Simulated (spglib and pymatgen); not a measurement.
Ca(ZnP)₂: one structure

This cell was written in a non-standard basis with a shifted origin.

```
CELL_PARAMETERS angstrom
      2.60614     7.43405     0.69420
     -0.45101     0.87912     3.89197
      6.69692     3.31301     6.24192
ATOMIC_POSITIONS crystal
  Ca 0.73558 0.50634 0.58343
  Ca 0.23558 0.50634 0.08343
  P  0.53412 0.90925 0.04864
  P  0.03412 0.90925 0.54864
  P  0.43703 0.10342 0.61822
  P  0.93703 0.10342 0.11822
  Zn 0.71888 0.53972 0.23340
  Zn 0.75227 0.47295 0.93346
  Zn 0.25227 0.47295 0.43346
  Zn 0.21888 0.53972 0.73340
```

Question: Reduce this cell to its standard setting and name the space group.

Answer: Trigonal, point group -3m, Pearson symbol hP5; the primitive cell holds 5 atoms. Sites, in one of the equivalent choices of origin:

Space group P-3m1 (No. 164); a = 4.0154 Å, b = 4.0154 Å, c = 6.8129 Å, α = 90.00°, β = 90.00°, γ = 120.00°

| atom | site | symmetry | x | y | z |
|---|---|---|---|---|---|
| Ca | 1a | -3m. | 0.0000 | 0.0000 | 0.0000 |
| Zn | 2d | 3m. | 0.6667 | 0.3333 | 0.3667 |
| P | 2d | 3m. | 0.3333 | 0.6667 | 0.2638 |

The structure is the DFT-relaxed one (GGA, GGA+U or r2SCAN) of Materials Project entry mp-9569. Worked out with spglib and pymatgen to 0.01 Å.
